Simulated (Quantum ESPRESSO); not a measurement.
## Al6MgGaSP7 (one run as intended and one with a planted mistake)

Simulated, not a measurement. The program is pw.x of Quantum ESPRESSO 7.5 (plane-wave density functional theory). The cell is made up: 16 atoms on a doubled zincblende/diamond lattice, with randomly drawn elements, strain and displacements, not relaxed. PseudoDojo standard norm-conserving files (v0.5 for PBE, v0.4.1 for LDA and PBEsol) set the functional; there is no spin polarisation, spin-orbit coupling or dispersion term, and the masses in the input are unused placeholders.

Intended input:

```
&control calculation='scf', pseudo_dir='./dojo.nc.sr.pbe.v0_5.standard.upf', outdir='./o', disk_io='low', tprnfor=.true., tstress=.true. /
&system ibrav=0, nat=16, ntyp=5, nbnd=47, ecutwfc=84.00895049, nosym=.true., tot_charge=0,
 occupations='smearing', smearing='fd', degauss=0.0018374661
/
&electrons conv_thr=7.350e-09, electron_maxstep=60, /
ATOMIC_SPECIES
Al 1.0 Al.upf
Ga 1.0 Ga.upf
Mg 1.0 Mg.upf
P 1.0 P.upf
S 1.0 S.upf
CELL_PARAMETERS angstrom
5.6664 -0.063 0.0419
-0.063 5.5874 0.0549
0.0838 0.1098 11.1476
ATOMIC_POSITIONS angstrom
Al -0.0103 0.0084 0.0182
Al -0.0236 2.7669 2.8231
Mg 2.8646 -0.0678 2.8319
Al 2.7622 2.7118 -0.0112
Al 0.0546 0.0474 5.5192
Ga 0.0602 2.9488 8.3701
Al 2.9342 0.0463 8.3402
Al 2.8245 2.8356 5.5605
S 1.3716 1.3988 1.3447
P 1.3573 4.2627 4.1337
P 4.3267 1.3916 4.2727
P 4.2367 4.1546 1.4745
P 1.4245 1.4446 6.965
P 1.5037 4.2567 9.822
P 4.2931 1.4436 9.8256
P 4.2717 4.158 6.9984
K_POINTS automatic
4 4 2 1 1 1
```

The log is shortened where brackets say so; the opening notice, blank lines, dates and the lines on written files are dropped, and the path of the files is cut. It prints rydbergs, bohrs and kilobars, and counts compression as positive stress. Where no state is partly filled, the Fermi energy that it prints is only some level between the filled and the empty states on the mesh, and need not lie in the true gap.

Log of the intended run:

```
     Program PWSCF v.7.5
     Parallel version (MPI & OpenMP), running on       4 processor cores
     Number of MPI processes:                 4
     Threads/MPI process:                     1
     [start-up lines left out]
     bravais-lattice index     =            0
     lattice parameter (alat)  =      10.7089  a.u.
     unit-cell volume          =    2381.0780 (a.u.)^3
     number of atoms/cell      =           16
     number of atomic types    =            5
     number of electrons       =        82.00
     number of Kohn-Sham states=           47
     kinetic-energy cutoff     =      84.0090  Ry
     charge density cutoff     =     336.0358  Ry
     scf convergence threshold =      7.3E-09
     mixing beta               =       0.7000
     number of iterations used =            8  plain     mixing
     Exchange-correlation= PBE
                           (   1   4   3   4   0   0   0)
     [axes and pseudopotential details left out]
   Cartesian axes
     site n.     atom                  positions (alat units)
         1        Al     tau(   1) = (  -0.0018176   0.0014823   0.0032116  )
         2        Al     tau(   2) = (  -0.0041645   0.4882559   0.4981732  )
         3        Mg     tau(   3) = (   0.5054964  -0.0119642   0.4997260  )
         4        Al     tau(   4) = (   0.4874265   0.4785328  -0.0019764  )
         5        Al     tau(   5) = (   0.0096349   0.0083644   0.9739355  )
         6        Ga     tau(   6) = (   0.0106231   0.5203546   1.4770143  )
         7        Al     tau(   7) = (   0.5177782   0.0081702   1.4717381  )
         8        Al     tau(   8) = (   0.4984202   0.5003789   0.9812234  )
         9        S      tau(   9) = (   0.2420369   0.2468367   0.2372900  )
        10        P      tau(  10) = (   0.2395135   0.7522095   0.7294458  )
        11        P      tau(  11) = (   0.7635032   0.2455661   0.7539742  )
        12        P      tau(  12) = (   0.7476215   0.7331339   0.2601949  )
        13        P      tau(  13) = (   0.2513718   0.2549187   1.2290659  )
        14        P      tau(  14) = (   0.2653477   0.7511507   1.7332212  )
        15        P      tau(  15) = (   0.7575740   0.2547422   1.7338565  )
        16        P      tau(  16) = (   0.7537977   0.7337338   1.2349598  )
     number of k points=    16  Fermi-Dirac smearing, width (Ry)=  0.0018
                       cart. coord. in units 2pi/alat
        k(    1) = (   0.1254993   0.1269666   0.1248940), wk =   0.1250000
        k(    2) = (   0.1274070   0.1294859  -0.1293212), wk =   0.1250000
     [further k points left out]
     Dense  grid:   247781 G-vectors     FFT dimensions: (  64,  64, 125)
     Estimated max dynamical RAM per process >     507.56 MB
     Estimated total dynamical RAM >       1.81 GB
     Initial potential from superposition of free atoms
     starting charge      81.9808, renormalised to      82.0000
     Starting wfcs are   70 randomized atomic wfcs
     total cpu time spent up to now is        4.5 secs
     per-process dynamical memory:   355.5 Mb
     Self-consistent Calculation
     iteration #  1     ecut=    84.01 Ry     beta= 0.70
     Davidson diagonalization with overlap
     ethr =  1.00E-02,  avg # of iterations =  4.0
     total cpu time spent up to now is       12.8 secs
     total energy              =    -418.93265278 Ry
     estimated scf accuracy    <       0.82908303 Ry
     iteration #  2     ecut=    84.01 Ry     beta= 0.70
     Davidson diagonalization with overlap
     ethr =  1.01E-03,  avg # of iterations =  5.0
     total cpu time spent up to now is       20.7 secs
     total energy              =    -419.10609902 Ry
     estimated scf accuracy    <       0.34724026 Ry
     [iterations 3 to 12 left out]
     iteration # 13     ecut=    84.01 Ry     beta= 0.70
     Davidson diagonalization with overlap
     ethr =  1.07E-11,  avg # of iterations =  4.9
     total cpu time spent up to now is      111.2 secs
     total energy              =    -419.20933064 Ry
     estimated scf accuracy    <       0.00000002 Ry
     iteration # 14     ecut=    84.01 Ry     beta= 0.70
     Davidson diagonalization with overlap
     ethr =  1.07E-11,  avg # of iterations =  2.0
     total cpu time spent up to now is      117.7 secs
     End of self-consistent calculation
     [lines on levels left out]
     the Fermi energy is     5.4471 ev
!    total energy              =    -419.20933064 Ry
     estimated scf accuracy    <          1.7E-09 Ry
     smearing contrib. (-TS)   =      -0.00000000 Ry
     internal energy E=F+TS    =    -419.20933064 Ry
     The total energy is F=E-TS. E is the sum of the following terms:
     one-electron contribution =    -215.09110393 Ry
     hartree contribution      =     140.01394081 Ry
     xc contribution           =    -105.51892454 Ry
     ewald contribution        =    -238.61324297 Ry
     convergence has been achieved in  14 iterations
     Forces acting on atoms (cartesian axes, Ry/au):
     atom    1 type  1   force =    -0.00765683   -0.02016209   -0.02272334
     atom    2 type  1   force =    -0.00735202    0.03267032    0.00269734
     atom    3 type  3   force =     0.03339807    0.04063702   -0.01804340
     atom    4 type  1   force =     0.03509472    0.02640032    0.01117848
     atom    5 type  1   force =     0.00058066   -0.00572786    0.00771061
     atom    6 type  2   force =    -0.00384744   -0.01650768   -0.00002523
     atom    7 type  1   force =     0.00466715    0.00137572   -0.00948802
     atom    8 type  1   force =     0.00044309    0.00199201   -0.00628257
     atom    9 type  5   force =    -0.00792307    0.00716022    0.00446198
     atom   10 type  4   force =    -0.03125867   -0.05893474    0.04856856
     atom   11 type  4   force =    -0.01439195    0.00755324   -0.00066596
     atom   12 type  4   force =     0.00899537   -0.04536911   -0.02603301
     atom   13 type  4   force =     0.01358724   -0.00584459    0.01036117
     atom   14 type  4   force =    -0.01988822    0.01921145    0.00032211
     atom   15 type  4   force =     0.00784581   -0.00752572   -0.00838626
     atom   16 type  4   force =    -0.01229390    0.02307149    0.00634755
     Total force =     0.140788     Total SCF correction =     0.000137
     Computing stress (Cartesian axis) and pressure
          total   stress  (Ry/bohr**3)                   (kbar)     P=      -26.04
  -0.00020077   0.00011746  -0.00010089          -29.53       17.28      -14.84
   0.00011746  -0.00017097  -0.00009992           17.28      -25.15      -14.70
  -0.00010089  -0.00009992  -0.00015937          -14.84      -14.70      -23.44
     init_run     :      4.29s CPU      4.43s WALL (       1 calls)
     electrons    :    112.48s CPU    113.19s WALL (       1 calls)
     forces       :      1.60s CPU      1.63s WALL (       1 calls)
     stress       :      4.74s CPU      4.86s WALL (       1 calls)
     [timing details left out]
     PWSCF        :   2m 3.23s CPU   2m 4.31s WALL
     JOB DONE.
```

A second run has one planted mistake: the cell has the wrong charge. The input lines that differ, file-writing options aside:

```
- &system ibrav=0, nat=16, ntyp=5, nbnd=47, ecutwfc=84.00895049, nosym=.true., tot_charge=0,
+ &system ibrav=0, nat=16, ntyp=5, nbnd=48, ecutwfc=84.00895049, nosym=.true., tot_charge=-1,
```

Its log:

```
     Program PWSCF v.7.5
     Parallel version (MPI & OpenMP), running on       4 processor cores
     Number of MPI processes:                 4
     Threads/MPI process:                     1
     [start-up lines left out]
     bravais-lattice index     =            0
     lattice parameter (alat)  =      10.7089  a.u.
     unit-cell volume          =    2381.0780 (a.u.)^3
     number of atoms/cell      =           16
     number of atomic types    =            5
     number of electrons       =        83.00
     number of Kohn-Sham states=           48
     kinetic-energy cutoff     =      84.0090  Ry
     charge density cutoff     =     336.0358  Ry
     scf convergence threshold =      7.3E-09
     mixing beta               =       0.7000
     number of iterations used =            8  plain     mixing
     Exchange-correlation= PBE
                           (   1   4   3   4   0   0   0)
     [axes and pseudopotential details left out]
   Cartesian axes
     site n.     atom                  positions (alat units)
         1        Al     tau(   1) = (  -0.0018176   0.0014823   0.0032116  )
         2        Al     tau(   2) = (  -0.0041645   0.4882559   0.4981732  )
         3        Mg     tau(   3) = (   0.5054964  -0.0119642   0.4997260  )
         4        Al     tau(   4) = (   0.4874265   0.4785328  -0.0019764  )
         5        Al     tau(   5) = (   0.0096349   0.0083644   0.9739355  )
         6        Ga     tau(   6) = (   0.0106231   0.5203546   1.4770143  )
         7        Al     tau(   7) = (   0.5177782   0.0081702   1.4717381  )
         8        Al     tau(   8) = (   0.4984202   0.5003789   0.9812234  )
         9        S      tau(   9) = (   0.2420369   0.2468367   0.2372900  )
        10        P      tau(  10) = (   0.2395135   0.7522095   0.7294458  )
        11        P      tau(  11) = (   0.7635032   0.2455661   0.7539742  )
        12        P      tau(  12) = (   0.7476215   0.7331339   0.2601949  )
        13        P      tau(  13) = (   0.2513718   0.2549187   1.2290659  )
        14        P      tau(  14) = (   0.2653477   0.7511507   1.7332212  )
        15        P      tau(  15) = (   0.7575740   0.2547422   1.7338565  )
        16        P      tau(  16) = (   0.7537977   0.7337338   1.2349598  )
     number of k points=    16  Fermi-Dirac smearing, width (Ry)=  0.0018
                       cart. coord. in units 2pi/alat
        k(    1) = (   0.1254993   0.1269666   0.1248940), wk =   0.1250000
        k(    2) = (   0.1274070   0.1294859  -0.1293212), wk =   0.1250000
     [further k points left out]
     Dense  grid:   247781 G-vectors     FFT dimensions: (  64,  64, 125)
     Estimated max dynamical RAM per process >     511.84 MB
     Estimated total dynamical RAM >       1.82 GB
     Initial potential from superposition of free atoms
     starting charge      81.9808, renormalised to      83.0000
     Starting wfcs are   70 randomized atomic wfcs
     total cpu time spent up to now is        4.6 secs
     per-process dynamical memory:   365.8 Mb
     Self-consistent Calculation
     iteration #  1     ecut=    84.01 Ry     beta= 0.70
     Davidson diagonalization with overlap
     ethr =  1.00E-02,  avg # of iterations =  4.1
     total cpu time spent up to now is       12.8 secs
     total energy              =    -418.40552913 Ry
     estimated scf accuracy    <       0.85974256 Ry
     iteration #  2     ecut=    84.01 Ry     beta= 0.70
     Davidson diagonalization with overlap
     ethr =  1.04E-03,  avg # of iterations =  4.2
     total cpu time spent up to now is       21.3 secs
     total energy              =    -418.51577284 Ry
     estimated scf accuracy    <       0.66388415 Ry
     [iterations 3 to 11 left out]
     iteration # 12     ecut=    84.01 Ry     beta= 0.70
     Davidson diagonalization with overlap
     ethr =  1.74E-10,  avg # of iterations =  4.2
     total cpu time spent up to now is      103.0 secs
     total energy              =    -418.72390425 Ry
     estimated scf accuracy    <       0.00000008 Ry
     iteration # 13     ecut=    84.01 Ry     beta= 0.70
     Davidson diagonalization with overlap
     ethr =  9.76E-11,  avg # of iterations =  2.8
     total cpu time spent up to now is      110.0 secs
     End of self-consistent calculation
     [lines on levels left out]
     the Fermi energy is     6.6898 ev
!    total energy              =    -418.72390426 Ry
     estimated scf accuracy    <          2.4E-09 Ry
     smearing contrib. (-TS)   =      -0.00095223 Ry
     internal energy E=F+TS    =    -418.72295203 Ry
     The total energy is F=E-TS. E is the sum of the following terms:
     one-electron contribution =    -213.90797955 Ry
     hartree contribution      =     139.94267544 Ry
     xc contribution           =    -106.14440496 Ry
     ewald contribution        =    -238.61324297 Ry
     convergence has been achieved in  13 iterations
     Forces acting on atoms (cartesian axes, Ry/au):
     atom    1 type  1   force =    -0.00370553   -0.01911307   -0.02969765
     atom    2 type  1   force =    -0.00366668    0.03138935    0.00372950
     atom    3 type  3   force =     0.03250568    0.04190074   -0.01869099
     atom    4 type  1   force =     0.03389278    0.02441785    0.00379665
     atom    5 type  1   force =     0.00517551   -0.00455382    0.00490794
     atom    6 type  2   force =     0.00001430   -0.01632811    0.00538687
     atom    7 type  1   force =     0.00330922    0.00263666   -0.00558474
     atom    8 type  1   force =    -0.00114298    0.00107103   -0.00928031
     atom    9 type  5   force =    -0.00751941    0.00704715    0.00740755
     atom   10 type  4   force =    -0.03330440   -0.05849639    0.04992228
     atom   11 type  4   force =    -0.01680689    0.00822374    0.00073289
     atom   12 type  4   force =     0.00806607   -0.04478242   -0.02474752
     atom   13 type  4   force =     0.01484823   -0.00983248    0.00774033
     atom   14 type  4   force =    -0.01862428    0.02005692    0.00517028
     atom   15 type  4   force =     0.00393474   -0.00770698   -0.00647506
     atom   16 type  4   force =    -0.01697637    0.02406981    0.00568198
     Total force =     0.141729     Total SCF correction =     0.000177
     Computing stress (Cartesian axis) and pressure
          total   stress  (Ry/bohr**3)                   (kbar)     P=       15.92
   0.00009726   0.00009989  -0.00009728           14.31       14.69      -14.31
   0.00009989   0.00010801  -0.00007170           14.69       15.89      -10.55
  -0.00009728  -0.00007170   0.00011948          -14.31      -10.55       17.58
     init_run     :      4.27s CPU      4.43s WALL (       1 calls)
     electrons    :    104.84s CPU    105.53s WALL (       1 calls)
     forces       :      1.55s CPU      1.58s WALL (       1 calls)
     stress       :      4.61s CPU      4.72s WALL (       1 calls)
     [timing details left out]
     PWSCF        :   1m55.40s CPU   1m56.46s WALL
     JOB DONE.
```

|  | intended run | run with the mistake |
| --- | --- | --- |
| free energy (eV) | -5703.634 | -5697.029 |
| smearing term -TS (eV) | 0.0000 | -0.0130 |
| pressure (GPa) | -2.60 | 1.59 |
| largest force component (eV/Å) | 1.515 | 1.504 |
| largest change of a force component (eV/Å) |  | 0.190 |
| iterations | 14 | 13 |

For scale, a rerun of the intended cell at a cutoff of 1437 eV and k mesh 6 x 6 x 4 moved values by no more than 0.009 eV in energy, 0.02 GPa in stress and 0.006 eV/Å in force. The charged cell sits in a uniform background, so its energy and stress rest on the program's zero of potential. The number of bands, nbnd, was set by rule from the electron count and the smearing, so it follows the mistake.